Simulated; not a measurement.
Total density of states per atom from DFT-r²SCAN+D4 with PAW potentials, in 0.25 eV bins, energy from the Fermi level:

| E (eV) | states/eV/atom |
|---|---|
| -7.90 | 0.24 |
| -7.65 | 0.20 |
| -7.40 | 0.19 |
| -7.15 | 0.20 |
| -6.90 | 0.23 |
| -6.65 | 0.27 |
| -6.40 | 0.21 |
| -6.15 | 0.22 |
| -5.90 | 0.20 |
| -5.65 | 0.17 |
| -5.40 | 0.18 |
| -5.15 | 0.20 |
| -4.90 | 0.20 |
| -4.65 | 0.20 |
| -4.40 | 0.20 |
| -4.15 | 0.31 |
| -3.90 | 0.55 |
| -3.65 | 0.45 |
| -3.40 | 0.42 |
| -3.15 | 0.56 |
| -2.90 | 0.91 |
| -2.65 | 1.27 |
| -2.40 | 0.95 |
| -2.15 | 0.64 |
| -1.90 | 0.21 |
| -1.65 | 0.05 |
| -1.40 | 0.00 |
| -1.15 | 0.20 |
| -0.90 | 0.76 |
| -0.65 | 0.40 |
| -0.40 | 0.32 |
| -0.15 | 0.28 |
| 0.10 | 0.25 |
| 0.35 | 0.24 |
| 0.60 | 0.23 |
| 0.85 | 0.21 |
| 1.10 | 0.27 |
| 1.35 | 0.67 |
| 1.60 | 0.80 |
| 1.85 | 1.16 |
| 2.10 | 0.63 |
| 2.35 | 0.52 |
| 2.60 | 0.61 |
| 2.85 | 0.74 |
| 3.10 | 0.52 |
| 3.35 | 0.47 |
| 3.60 | 0.51 |
| 3.85 | 0.81 |
| 4.10 | 0.38 |
| 4.35 | 0.76 |
| 4.60 | 1.25 |

Q: Pick the material that matches.
(A) CaH2Si2, H-capped MSi2 (111) trilayer-type layer
(B) Si, P4/mmm layer
(C) B, P4/mmm layer
(D) C, P4/mmm layer

A: B, Si, P4/mmm layer

The layer was typed in or built on a layer type; whether it exists free-standing was not checked. It is flat by the symmetry kept. The r²SCAN+D4 relaxation kept the symmetry of its start; whether a distortion lowers the energy is not shown.

Potentials: the later of the program's two PAW sets.
